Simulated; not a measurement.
Fe2Si:
```xyz
12
Lattice="2.7707 0.0000 0.0000 0.0000 2.7707 0.0000 0.0000 0.0000 16.3352" Properties=species:S:1:pos:R:3 pbc="T T T"
Fe     0.0000     0.0000     6.7531
Fe     0.0000     0.0000     1.4145
Fe     0.0000     0.0000     4.0838
Fe     1.3853     1.3853     0.0000
Si     1.3853     1.3853     2.7123
Si     1.3853     1.3853     5.4553
Fe     0.0000     0.0000    14.9207
Fe     0.0000     0.0000     9.5821
Fe     0.0000     0.0000    12.2514
Fe     1.3853     1.3853     8.1676
Si     1.3853     1.3853    10.8799
Si     1.3853     1.3853    13.6229
```
The run started spin-polarised and ended antiferromagnetic: the cell is the six-atom cell doubled along c, with the moments reversed from one half to the other.

Relaxed with PBEsol. Special points in fractions of this cell's reciprocal vectors: Γ (0.000, 0.000, 0.000); X (0.000, 0.500, 0.000); M (0.500, 0.500, 0.000); Z (0.000, 0.000, 0.500); R (0.000, 0.500, 0.500); A (0.500, 0.500, 0.500).

List the band energies nearest the Fermi level at these points for the unnamed program at the PBEsol level (PAW).

In eV from the Fermi level; about four levels below and three above (degenerate sets whole), none deeper than 8.9 eV; points with the same levels are listed once.

| k | below | above |
|---|---|---|
| Γ ↑ | -0.37 -0.37 -0.32 -0.32 -0.10 | 0.15 0.25 0.74 0.74 |
| X ↑ | -0.65 -0.26 -0.05 -0.01 | 0.11 0.12 0.32 |
| M ↑ | -0.90 -0.90 -0.86 -0.17 -0.15 | 0.09 0.09 0.44 0.44 |
| Z ↑ | -0.29 -0.24 -0.24 -0.10 | 0.15 0.25 0.72 0.72 |
| R ↑ | -0.76 -0.51 -0.26 -0.17 | 0.00 0.11 0.17 |
| A ↑ | -0.34 -0.34 -0.17 -0.15 | 0.46 0.46 0.57 |

Space group P4/mmm. The first step of the workflow began from a Materials Project structure, measured or hypothetical; the Crystallography Open Database copy checked does not list it. Its standing as an ambient phase is unchecked. The cell was relaxed with PBEsol under the symmetry of its start, as lowered by the spin order; whether a distortion lowers the energy is not shown. Magnetic state: antiferromagnetic, chosen from 5 collinear starts compared on coarse meshes (ties went to the first, and starts can fall back to one state), not a proven ground state. Point labels and valley counts follow the cell and symmetry of the run, lower than the named group.

Potentials: the later of the program's two PAW sets.
